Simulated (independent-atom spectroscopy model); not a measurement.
Calculated thin-foil intensities (RBEB ionisation, xraylib yields and rates) for an ideal detector. Only a fixed set of main lines is modelled (Kα, Kβ; from Sc Lℓ, Lη, Lα, Lβ1-4,6,15, Lγ1-3; from Gd Mα and Mβ, which are rough), and Siegbahn partners within 80 eV are merged at their weighted mean. Lines under 0.5 % are left out. Conditions: 120 keV beam, spectrum up to 10 keV.

Question: Which composition gives this spectrum?

```
energy (keV)  relative intensity
       0.677               100.0
       3.954                 1.9
       4.331                0.61
       4.453                0.66
       4.465                49.5
       4.827                22.0
       4.897                 8.6
       5.031                16.8
       5.157                 7.8
       5.489                 7.4
       5.497                 1.1
       5.531                 3.6
       5.593                 1.7
       5.804                 2.0
       5.851                 2.8
       6.327                 1.2
       6.610                0.66
```

In this model the signal per atom, relative to the largest, is 0.661 for the peak at 0.677, 0.983 for the peak at 4.465, 1.00 for the peak at 5.031.

A. Ba₂PrF₇
B. Ba₂Pr₃F₈
C. Ba₂Pr₂F₉
D. Ba₃PrF₉

Answer: D. Assignments: 0.677 F Kα1,2, 3.954 Ba Lℓ, 4.331 Ba Lη, 4.453 Pr Lℓ, 4.465 Ba Lα1,2, 4.827 Ba Lβ1, 4.897 Ba Lβ3,4, 5.031 Pr Lα1,2, 5.157 Ba Lβ2,15, 5.489 Pr Lβ1, 5.497 Pr Lβ4, 5.531 Ba Lγ1, 5.593 Pr Lβ3, 5.804 Ba Lγ2,3, 5.851 Pr Lβ2,15, 6.327 Pr Lγ1, 6.610 Pr Lγ2,3. Intensity over signal per atom gives F 100.0/0.661 ≈ 150, Ba 49.5/0.983 ≈ 50, Pr 16.8/1.00 ≈ 17, in the ratio 9 : 3 : 1.
